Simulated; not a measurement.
According to PBE (plane waves, PAW), CuI in the wurtzite structure (P6_3mc) relaxes to a = 4.288 Å, c = 7.056 Å. Cu has 4 nearest neighbours from 2.63 Å (tetrahedral); I has 4 nearest neighbours from 2.63 Å (tetrahedral). Against the elements it lies at -0.14 eV/atom, with no fitted shifts.

It is gapped at this level: 1.14 eV (direct). The valence maximum lies at Γ and the conduction minimum at Γ. The electron mass is 0.14, 0.16, 0.16 mₑ (principal values).

An equation-of-state fit gives a bulk modulus of 38.6 GPa.

The workflow started from a Materials Project entry (that database holds measured and hypothetical structures alike); the Crystallography Open Database files this formula in space group No. 186, but the cells were not matched. It is not the phase usual at ambient conditions (space group No. 216). The PBE relaxation kept the symmetry of its start; its stability against distortions is not shown here. The run is not spin-polarised. The references are the lowest solids computed at this level, not always the standard phases. Scalar-relativistic: spin–orbit coupling is off unless named, which matters more the heavier the elements.

Potentials: the later of the program's two PAW sets.
